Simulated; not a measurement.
SiRu:
```
SiRu
1.0
    4.73656     0.00000     0.00000
    0.00000     4.73656     0.00000
    0.00000     0.00000     4.73656
Si Ru
4 4
Direct
  0.16254   0.33746   0.66254
  0.33746   0.66254   0.16254
  0.66254   0.16254   0.33746
  0.83746   0.83746   0.83746
  0.87097   0.62903   0.37097
  0.62903   0.37097   0.87097
  0.37097   0.87097   0.62903
  0.12903   0.12903   0.12903
```

Relaxed with PBE. Special points in fractions of this cell's reciprocal vectors: Γ (0.000, 0.000, 0.000); X (0.000, 0.500, 0.000); M (0.500, 0.500, 0.000); R (0.500, 0.500, 0.500); X1 (0.500, 0.000, 0.000).

**Question.** List the band energies nearest the valence-band maximum at these points for the unnamed program at the PBE level (PAW).

**Answer.** In eV from the valence-band maximum; about four levels below and three above (degenerate sets whole), none deeper than 8.9 eV; points with the same levels are listed once.

```tsv
k	below	above
Γ	-0.48 -0.48 -0.48 -0.30 -0.30	1.00 1.00 1.00
X	-0.88 -0.88 -0.14 -0.14	0.30 0.30 2.25 2.25
M	-1.64 -1.64 -0.83 -0.83	1.03 1.03 1.47 1.47
R	-1.04 -1.04 -1.04 -1.04	0.69 0.69 0.69 0.69
```

Space group P2_13. The cell was relaxed with PBE under the symmetry of its start. The run is not spin-polarised. Spin–orbit coupling is left out wherever it is not named.

Potentials: the earlier of the program's two PAW sets.
